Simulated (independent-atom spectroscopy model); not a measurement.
**RbCuCl₃: neutron scattering length density**

Material: RbCuCl₃, density 3.274 g/cm³ (from a DFT-relaxed cell). Calculated from tabulated bound coherent scattering lengths (real part) and cross sections, with absorption scaled as 1/v; nuclear scattering only.

Wavelength 2.5 Å.

- Scattering length density: 3.36 × 10⁻⁶ Å⁻²
- Critical q: 0.0130 Å⁻¹
- Absorption coefficient: 1.12 cm⁻¹
- Incoherent coefficient: 0.131 cm⁻¹
- N × coherent cross section (no crystal structure): 0.374 cm⁻¹
- 1/e length, absorption and incoherent: 7.97 mm
- X-ray scattering length density at Cu Kα (rₑNΣf₁, Henke): 25.2 × 10⁻⁶ Å⁻²
